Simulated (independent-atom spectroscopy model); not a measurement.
Simulated characterisation of CeVO₄

Density 4.828 g/cm³ (from a cell in the Crystallography Open Database); formula mass 255 g/mol; mass fractions Ce 54.9 %, V 20.0 %, O 25.1 %.

**X-ray fluorescence.** Calculated with the Sherman equation for a thick sample under monochromatic light: primary fluorescence only, ideal detector. Only a fixed set of main lines is modelled (Kα, Kβ; from Sc Lℓ, Lη, Lα, Lβ1-4,6,15, Lγ1-3; from Gd Mα and Mβ, which are rough), and Siegbahn partners within 80 eV are merged at their weighted mean. Lines under 1 keV or 0.3 % are left out.

Conditions: 17.479 keV photons, incidence 45°, take-off 45° from the surface.

```tsv
energy (keV)	assignment	relative intensity	depth (μm)
4.289	Ce Lℓ	2.7	4.9
4.730	Ce Lη	1.4	6.1
4.838	Ce Lα1,2	91.7	6.4
4.950	V Kα1,2	100.0	6.7
5.263	Ce Lβ1	64.8	7.7
5.276	Ce Lβ4	13.8	7.7
5.363	Ce Lβ3	21.7	8.0
5.427	V Kβ1,3	16.1	8.2
5.434	Ce Lβ6	1.1	8.3
5.613	Ce Lβ2,15	13.0	5.6
6.054	Ce Lγ1	5.2	3.7
6.335	Ce Lγ2,3	3.5	3.4
```

The depth is the 1/e sampling depth of each line in this geometry.

**Electron-excited X-ray lines.** Calculated thin-foil intensities (RBEB ionisation, xraylib yields and rates) for an ideal detector. Only a fixed set of main lines is modelled (Kα, Kβ; from Sc Lℓ, Lη, Lα, Lβ1-4,6,15, Lγ1-3; from Gd Mα and Mβ, which are rough), and Siegbahn partners within 80 eV are merged at their weighted mean. Lines under 0.5 % are left out.

Conditions: 60 keV beam, spectrum up to 20 keV.

```
energy (keV)  assignment  relative intensity
       0.446        V Lℓ                 4.8
       0.454        V Lη                 1.6
       0.511     V Lα1,2                19.0
       0.518       V Lβ1                 6.6
       0.525     O Kα1,2               100.0
       0.590     V Lβ3,4                 1.7
       4.289       Ce Lℓ                 1.4
       4.838    Ce Lα1,2                36.2
       4.950     V Kα1,2                40.7
       5.263      Ce Lβ1                15.8
       5.276      Ce Lβ4                 2.4
       5.363      Ce Lβ3                 3.6
       5.427     V Kβ1,3                 5.4
       5.613   Ce Lβ2,15                 5.9
       6.054      Ce Lγ1                 2.6
       6.335    Ce Lγ2,3                 1.4
```

**X-ray optical constants.** Calculated from Henke scattering factors for independent atoms, n = 1 − δ + iβ; rough below about 100 eV and near edges. The attenuation length counts photoabsorption alone, and no critical angle is given where β exceeds 0.3 δ.

```tsv
hν (eV)	δ	β	attenuation length (μm)	critical angle (°)
392.4	2.928e-03	6.739e-04	0.373	4.38
759	9.217e-04	3.986e-04	0.326	–
929.7	6.021e-04	5.505e-04	0.193	–
1253.6	4.905e-04	2.113e-04	0.372	–
1486.7	3.678e-04	1.218e-04	0.545	–
4230	4.684e-05	3.218e-06	7.25	0.555
6930.3	1.768e-05	2.549e-06	5.59	0.341
7500	1.540e-05	1.933e-06	6.80	0.318
12100	6.099e-06	3.387e-07	24.1	0.200
22162.9	1.805e-06	3.440e-08	129	0.109
```

The total electron density is 1.29 per Å³.
